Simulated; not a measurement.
With LDA (plane waves, PAW), H in the hexagonal phase (P6_3/mmc; H on 4f) relaxes to a = 2.868 Å, c = 4.366 Å.

It is gapped at this level: 6.43 eV (indirect). The valence maximum lies on the K–Γ line, 45 % of the way from K and the conduction minimum at Γ.

Symmetry was held in the LDA relaxation. The substance is a gas or liquid at ambient conditions; this is its low-temperature solid. A crystal of weakly bound units computed without a dispersion correction: the cell and the soft elastic constants depend strongly on that.

Potentials: the later of the program's two PAW sets.
